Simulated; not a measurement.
HfO$_{2}$:
```yaml
crystal:
  lattice:
    - [0.00000, 2.52805, 2.52805]
    - [2.52805, 0.00000, 2.52805]
    - [2.52805, 2.52805, 0.00000]
  atoms:
    - { symbol: Hf, position: [0.00000, 0.00000, 0.00000] }
    - { symbol: O, position: [0.25000, 0.25000, 0.25000] }
    - { symbol: O, position: [0.75000, 0.75000, 0.75000] }
```

Relaxed with HSE06. Special points in fractions of this cell's reciprocal vectors: Γ (0.000, 0.000, 0.000); X (0.500, 0.000, 0.500); U (0.625, 0.250, 0.625); K (0.375, 0.375, 0.750); L (0.500, 0.500, 0.500); W (0.500, 0.250, 0.750).

Problem. List the band energies nearest the valence-band maximum at these points for DFT-HSE06 with PAW potentials.

Solution. In eV from the valence-band maximum; about four levels below and three above (degenerate sets whole), none deeper than 8.9 eV; points with the same levels are listed once.

| k | below | above |
|---|---|---|
| Γ | -5.86 -5.86 -5.86 -0.68 -0.68 -0.68 | 5.58 5.58 7.45 |
| X | -3.81 -3.81 -1.69 -1.69 0.00 | 5.41 7.42 8.47 |
| U | -3.66 -2.45 -1.46 -0.37 | 5.98 7.30 8.76 |
| L | -3.34 -2.96 -2.02 -2.02 | 6.37 6.37 8.86 |
| W | -2.82 -2.82 -1.53 -0.23 | 6.51 7.01 8.92 8.92 |

Space group Fm-3m (fluorite). This is a known high-temperature phase of the composition, computed here at zero pressure and temperature. Symmetry was held in the HSE06 relaxation; whether a distortion lowers the energy is not shown. The run is not spin-polarised. The hybrid was solved on a coarse mesh, the path and, where they were found, the r²SCAN edge points; its band edges are the extreme levels among these. Scalar-relativistic: spin–orbit coupling is off unless named, which matters more the heavier the elements.

Potentials: the later of the program's two PAW sets.
